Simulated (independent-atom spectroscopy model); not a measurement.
Model calculation of the refractive index n = 1 − δ + i β from Henke atomic scattering factors, independent atoms; the tables cover 30 eV to 30 keV.

The intended calculation: Rb₃DyO₃, density 4.664 g/cm³, photon energy 1486.7 eV.

**Question.** This was typed. What does the program do?

```yaml
formula: Rb3DyO3
density: -4.664   # g/cm3
photon_energy: 1486.7   # eV
```

**Answer.** It refuses the input: density must be positive. The density has a minus sign. The sound input gives δ = 2.796e-04 and β = 8.731e-05.
